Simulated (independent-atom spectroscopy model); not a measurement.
**Ir: photoelectron survey**

Material: Ir, density 22.42 g/cm³ (nominal value). Simulated survey. Each area is atoms × Dirac-Hartree-Slater cross section × dipole angular factor (unpolarised light) × TPP-2M mean free path, with flat transmission and tabulated elemental binding energies, so there are no chemical shifts. The TPP-2M gap parameter is set to 0, which shortens the paths if the solid is an insulator. At this photon energy non-dipole terms are ignored and TPP-2M is extrapolated. Listed are full shells bound by more than 14 eV, with kinetic energy above 150 eV and area above 1 % of the strongest (a doublet is listed only if both partners pass the cuts on binding and kinetic energy, and then whole if its stronger partner passes 1 %); Auger lines and the 2s levels of N, O and F are left out, and shallow levels are bands in real solids.

Conditions: photon energy 5414.7 eV, 54.7° between source and analyser.

| binding energy (eV) | assignment | relative intensity |
| --- | --- | --- |
| 48.0 | Ir 5p3/2 | 4.6 |
| 60.8 | Ir 4f7/2 | 3.9 |
| 63.0 | Ir 5p1/2 | 2.6 |
| 63.8 | Ir 4f5/2 | 3.1 |
| 95.2 | Ir 5s | 2.5 |
| 296.3 | Ir 4d5/2 | 24.9 |
| 311.9 | Ir 4d3/2 | 18.5 |
| 495.8 | Ir 4p3/2 | 26.5 |
| 577.8 | Ir 4p1/2 | 14.0 |
| 691.1 | Ir 4s | 11.3 |
| 2040.0 | Ir 3d5/2 | 100.0 |
| 2116.0 | Ir 3d3/2 | 72.6 |
| 2551.0 | Ir 3p3/2 | 73.9 |
| 2909.0 | Ir 3p1/2 | 33.6 |
| 3174.0 | Ir 3s | 21.6 |
